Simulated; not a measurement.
**YF4 and its competing phases**

Method: DFT PBE, scalar-relativistic, plane waves, PAW. All cells share a 420 eV cutoff and Γ-centred k meshes spaced at most about 0.3 Å⁻¹ (about 0.25 or finer for metals, 2π included). Spin is collinear in cells that carry moments; the others ran without spin or lost their moments.

Energies over the elements count from the elements' standard structures at the same level (F₂ as a molecule), with no fitted energy shifts.

All energies are static (0 K, no zero-point motion). Weakly bound directions are ill-defined at this level, which has no dispersion term (YF4 P-3m1). The magnetic state reached may not be the lowest.

The competitors are the elements and 1 reference phase of this chemical system (from databases or known types: YF3), relaxed at the same level; other known phases may be missing.

The candidate was reached from: Co4H type (P-3m1).

```cif
data_structure
_symmetry_space_group_name_H-M 'P-3m1'
_symmetry_Int_Tables_number 164
_cell_length_a 3.8350
_cell_length_b 3.8350
_cell_length_c 5.5193
_cell_angle_alpha 90.000
_cell_angle_beta 90.000
_cell_angle_gamma 120.000
_cell_volume 70.30
loop_
_atom_site_label
_atom_site_type_symbol
_atom_site_symmetry_multiplicity
_atom_site_Wyckoff_symbol
_atom_site_fract_x
_atom_site_fract_y
_atom_site_fract_z
_atom_site_occupancy
Y1 Y 1 a 0.00000 0.00000 0.00000 1
F1 F 2 d 0.33333 0.66667 0.89260 1
F2 F 2 d 0.33333 0.66667 0.31895 1
```

**Question.** Where does it stand against these competitors?

**Answer.** Not stable. Its formation energy is -2.814 eV/atom. The lowest competing mixture at this composition is this:

```tsv
phase	space group	source	share of atoms	ΔE_f (eV/atom)
F₂ gas	-	element	0.2000	0.000
YF3	Pnma (No. 62)	COD	0.8000	-4.114
```

The mixture lies at -3.291 eV/atom, and the candidate lies 0.48 eV/atom above it. The candidate matches no cell in the subsets of the Crystallography Open Database and the Materials Project at hand. Such a cell could exist only far from equilibrium. It carries parallel moments up to 0.4 μB.
